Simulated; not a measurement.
Total density of states per atom from DFT-PBEsol with PAW potentials, in 0.25 eV bins, energy from the valence-band maximum:

```
E (eV) | states/eV/atom
    -7.85 |  0.00
    -7.60 |  0.00
    -7.35 |  0.00
    -7.10 |  0.00
    -6.85 | ## 0.43
    -6.60 | ############################## 5.29
    -6.35 |  0.00
    -6.10 |  0.00
    -5.85 |  0.00
    -5.60 |  0.09
    -5.35 | ##### 0.84
    -5.10 | #### 0.65
    -4.85 | ### 0.52
    -4.60 | ## 0.39
    -4.35 | # 0.23
    -4.10 | ## 0.33
    -3.85 | ## 0.32
    -3.60 | # 0.16
    -3.35 | #### 0.76
    -3.10 | ### 0.59
    -2.85 | #### 0.74
    -2.60 | ##### 0.86
    -2.35 | #### 0.79
    -2.10 | ##### 0.80
    -1.85 | ###### 0.97
    -1.60 | ##### 0.80
    -1.35 | ##### 0.93
    -1.10 | #### 0.67
    -0.85 | ### 0.61
    -0.60 | ##### 0.82
    -0.35 | #### 0.67
    -0.10 | # 0.18
     0.15 |  0.00
     0.40 |  0.00
     0.65 |  0.00
     0.90 |  0.00
     1.15 |  0.00
     1.40 |  0.00
     1.65 |  0.02
     1.90 | # 0.14
     2.15 | ## 0.38
     2.40 | #### 0.74
     2.65 | ###### 1.06
     2.90 | ##### 0.86
     3.15 | #### 0.72
     3.40 | ### 0.45
     3.65 | #### 0.66
     3.90 | ### 0.50
     4.15 | ##### 0.92
     4.40 | ##### 0.83
     4.65 | ##### 0.82
     4.90 | ##### 0.88
     5.15 | #### 0.66
     5.40 | ##### 0.85
     5.65 | ##### 0.82
     5.90 | #### 0.75
     6.15 | ### 0.52
     6.40 | #### 0.62
```

Question: Pick the material that matches.
A) CsAlMo2O8, P-3m1 (Pearson symbol hP12)
B) KNdTe2, R-3m (Nd on 3a, Te on 6c, K on 3b)
C) Al, fcc (Cu type)
D) Al2ZnTe4, I-4 (Al on 2d, Al on 2b, Zn on 2a, Te on 8g)

Answer: D, Al2ZnTe4, I-4 (Al on 2d, Al on 2b, Zn on 2a, Te on 8g). Top 1 eV of the valence band: Te 5p 88 %, Al 3p 6 %. Bottom 1 eV of the conduction band: Te 5p 26 %, Al 3p 24 %, Al 3s 19 %, Zn 4s 9 %, Te 5s 6 %, outside the projected shells 15 %. Projections are on Löwdin-orthogonalised atomic valence shells; empty p or d shells of many metals are not among them.

The workflow started from a Materials Project entry (that database holds measured and hypothetical structures alike); the Crystallography Open Database files this formula in space group No. 82, but the cells were not matched. Its standing as an ambient phase is unchecked. The cell was relaxed with PBEsol under the symmetry of its start; its stability against distortions is not shown here. Scalar-relativistic: spin–orbit coupling is off unless named, which matters more the heavier the elements.

Potentials: the later of the program's two PAW sets.
